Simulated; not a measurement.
# Cold compression of CaPb

```
Ca Pb
1.0
     3.59236    0.00000    0.00000
     0.00000    3.59236    0.00000
     0.00000    0.00000    4.56148
Ca Pb
1 1
Direct
  0.00000 0.00000 0.00000
  0.50000 0.50000 0.50000
```

The base volume is that of a database entry, with shape and atoms relaxed on PAW files at held volume, so it needn't be at zero pressure; the structure needn't be the stable phase, at rest or compressed.

Its volume is scaled, and at each volume shape and atoms are relaxed on PAW files; all methods then take that cell.

Computed with an electronic-structure code; functional PBE, scalar-relativistic. Settings: a Γ-centred 10×10×8 k mesh, Fermi–Dirac smearing of 0.05 eV, no spin polarisation. Methods: LAPW: all electrons, basis error target 1 meV/atom; PAW: frozen-core files, cutoff 420 eV; crystal datasets: all electrons, by PAW datasets that the program makes for each cell.

Energies are extrapolated to zero smearing and count from the unscaled cell; pressure is positive in compression; gaps take the mesh and a band path. No temperature or zero-point motion is included.

Spin–orbit coupling is left out, which matters for the heavy atoms.

| V/V0 | V (Å³/atom) | P LAPW (GPa) | ΔE LAPW (eV/atom) | P PAW − LAPW (GPa) | ΔE PAW − LAPW (meV/atom) | space group | shortest distance (Å) |
| --- | --- | --- | --- | --- | --- | --- | --- |
| 1.00 | 29.43 | 1.20 | 0.000 | 0.00 | 0.0 | P4/mmm | 3.414 |
| 0.90 | 26.49 | ? | 0.064 | 0.00 | 0.0 | P4/mmm | ? |
| 0.55 | 16.19 | 83.9 | 2.096 | 0.02 | 0.3 | P4/mmm | 2.826 |
| 0.45 | 13.24 | 170.8 | 4.330 | 0.02 | 0.7 | P4/mmm | 2.653 |

Q: Fill in "P LAPW (GPa)" for the row "0.90".

A: 6.30.

Q: Give the missing entry: row "0.90", column "shortest distance (Å)".

A: 3.301.

Q: At the smallest volume, how far do crystal datasets lie from LAPW in pressure?

A: crystal datasets: 0.00 GPa, on a LAPW pressure of 170.8 GPa.

Time and hardware: 9 timed runs behind this (inputs of 2 atoms) needed 7.1 to 49 s of wall time each (median 17 s), on one thread of Arm Neoverse V1. Launch command: `dft run input.yaml --threads 1 --pin off --max-ram 2048MiB --backend cpu --events-out ev --progress --plain --runs-dir out`. The hosts were shared with other jobs. The program was a development build.
